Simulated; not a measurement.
The relaxed structure here is a generated cell of TiB2: the first start was made by a random draw of sites in a space group, and the end was not matched to a known phase here, so it may be hypothetical. Known forms of TiB2 include space group No. 191.

One stationary structure of TiB2. The numbers are results of PBEsol (plane waves to 420 eV, PAW, scalar-relativistic), not measurements.

```xyz
9
Lattice="2.9335 -3.4370 0.0000 2.9335 3.4370 0.0000 -2.2111 0.0000 4.0478" Properties=species:S:1:pos:R:3 pbc="T T T"
B      2.5016     0.0000     3.7836
B     -0.3064     0.0000     3.7597
B      0.9911     0.0000     2.6854
B      2.0918     0.0000     1.3299
B      2.2661    -1.2799     2.5275
B      2.2661     1.2799     2.5275
Ti     4.3012     0.0000     2.1124
Ti     3.2919    -1.8583     0.4048
Ti     3.2919     1.8583     0.4048
```

Question: Determine the symmetry and give the standard cell with its independent sites.

Answer: Space group Cm (No. 8); a = 5.8671 Å, b = 6.8739 Å, c = 4.6123 Å, α = 90.00°, β = 118.65°, γ = 90.00°

| atom | site | symmetry | x | y | z |
|---|---|---|---|---|---|
| B | 2a | m | 0.2213 | 0.0000 | 0.0653 |
| B | 2a | m | 0.2022 | 0.5000 | 0.0712 |
| B | 2a | m | 0.0811 | 0.5000 | 0.3366 |
| B | 2a | m | 0.0196 | 0.5000 | 0.6714 |
| B | 4b | 1 | 0.3784 | 0.1862 | 0.3756 |
| Ti | 2a | m | 0.0702 | 0.0000 | 0.4782 |
| Ti | 4b | 1 | 0.4012 | 0.2703 | 0.9000 |

Question: Give the shortest distances between elements (the closest pairs, up to four, under 3.6 Å).

Answer: B–B 1.63 Å; B–Ti 2.07 Å; Ti–Ti 2.72 Å.

| Item | Result |
|---|---|
| Volume per atom | 9.07 Å³ |
| Density | 4.24 g/cm³ |
| Band gap | zero (metallic) |
| Density of states at the Fermi level | about 0.41 states/eV/atom (0.05 eV Fermi–Dirac broadening, 11×11×12 k-mesh) |

The final calculation was made without spin polarisation, so it could not show a magnetic moment.

The run could not lose the symmetry of its start: the end is stationary, and may be a saddle point rather than a minimum.
